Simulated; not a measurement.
ZrSiO4 (zircon type, space group I4_1/amd)

```
ZrSiO4
1.0
   -3.33879     3.33879     3.01197
    3.33879    -3.33879     3.01197
    3.33879     3.33879    -3.01197
O Si Zr
8 2 2
Direct
  0.13587   0.31965   0.81621
  0.61413   0.93035   0.68379
  0.24656   0.93035   0.31621
  0.50344   0.31965   0.18379
  0.68035   0.86413   0.18379
  0.06965   0.75344   0.68379
  0.06965   0.38587   0.31621
  0.68035   0.49656   0.81621
  0.50000   0.50000   0.00000
  0.25000   0.75000   0.50000
  0.75000   0.25000   0.50000
  0.00000   0.00000   0.00000
```

The atoms are displaced by Q × the pattern below (from a DFPT mode at Γ, largest move 1; Q in Å), at fixed cell.

| atom | x | y | z |
|---|---|---|---|
| O1 | 1.000 | 0.000 | 0.000 |
| O2 | 1.000 | 0.000 | 0.000 |
| O3 | -1.000 | 0.000 | 0.000 |
| O4 | -1.000 | 0.000 | 0.000 |
| O5 | 0.000 | 1.000 | 0.000 |
| O6 | 0.000 | -1.000 | 0.000 |
| O7 | 0.000 | 1.000 | 0.000 |
| O8 | 0.000 | -1.000 | 0.000 |

Atoms not listed stay in place.

Level of theory: PBE (plane waves to 420 eV, PAW, scalar-relativistic). k mesh 6×6×6 (Γ-centred), Fermi-Dirac smearing 0.05 eV. The PAW data are the program's earlier set. ZrSiO4 is run without spin polarisation. ZrSiO4 was relaxed with its symmetry unable to fall.

At one point of the scan the forces (eV/Å) are:

```json
[
 {"atom": "O1", "Fx": "0.438", "Fy": "0.420", "Fz": "0.169"},
 {"atom": "O2", "Fx": "0.438", "Fy": "-0.420", "Fz": "-0.169"},
 {"atom": "O3", "Fx": "-0.438", "Fy": "0.420", "Fz": "-0.169"},
 {"atom": "O4", "Fx": "-0.438", "Fy": "-0.420", "Fz": "0.169"},
 {"atom": "O5", "Fx": "-0.420", "Fy": "0.438", "Fz": "-0.169"},
 {"atom": "O6", "Fx": "-0.420", "Fy": "-0.438", "Fz": "0.169"},
 {"atom": "O7", "Fx": "0.420", "Fy": "0.438", "Fz": "0.169"},
 {"atom": "O8", "Fx": "0.420", "Fy": "-0.438", "Fz": "-0.169"},
 {"atom": "Si9", "Fx": "0.000", "Fy": "0.000", "Fz": "0.000"},
 {"atom": "Si10", "Fx": "0.000", "Fy": "0.000", "Fz": "0.000"},
 {"atom": "Zr11", "Fx": "0.000", "Fy": "0.000", "Fz": "0.000"},
 {"atom": "Zr12", "Fx": "0.000", "Fy": "0.000", "Fz": "0.000"}
]
```

**Question.** Which point is it?
A) Q = 0.233 Å
B) Q = 0.280 Å
C) Q = -0.093 Å
D) Q = -0.233 Å

**Answer.** D, Q = -0.233 Å

(For displaced atoms, the force is minus the slope of the energy, and its curvature is a force constant, which sets phonon frequencies.)
